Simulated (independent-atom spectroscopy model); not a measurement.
# X-ray reflectivity of InP / Si

Calculated: specular X-ray reflectivity by Parratt recursion with Névot-Croce roughness and Henke factors; no beam divergence or background; θ is the grazing angle of incidence, not 2θ. Photon energy 6930.3 eV; layers from the top.

```csv
layer,density (g/cm³),thickness (nm),roughness of its top (nm)
InP,4.78,2.15,0.72
Si,2.33,substrate,0.72
```

(θ (°), log₁₀ R): (0.100, -0.03), (0.150, -0.04), (0.200, -0.07), (0.250, -0.14), (0.300, -0.89), (0.350, -1.26), (0.400, -1.51), (0.450, -1.70), (0.500, -1.87), (0.550, -2.01), (0.600, -2.15), (0.650, -2.27), (0.700, -2.39), (0.750, -2.50), (0.800, -2.61), (0.850, -2.72), (0.900, -2.82), (0.950, -2.93), (1.000, -3.04), (1.050, -3.14), (1.100, -3.25), (1.150, -3.36), (1.200, -3.47), (1.250, -3.58), (1.300, -3.69), (1.350, -3.81), (1.400, -3.93), (1.450, -4.05), (1.500, -4.18), (1.550, -4.30), (1.600, -4.43), (1.650, -4.57), (1.700, -4.71), (1.750, -4.85), (1.800, -5.00), (1.850, -5.15), (1.900, -5.30), (1.950, -5.46), (2.000, -5.63), (2.050, -5.80), (2.100, -5.97), (2.150, -6.15), (2.200, -6.33), (2.250, -6.51), (2.300, -6.68), (2.350, -6.84), (2.400, -6.99), (2.450, -7.12), (2.500, -7.22), (2.550, -7.31)

The reflectivity stays below one half from 0.3° on. Away from its ends the grid shows no minima deeper than 0.02 in log₁₀ R, and log₁₀ R is -7.3 at 2.55°.
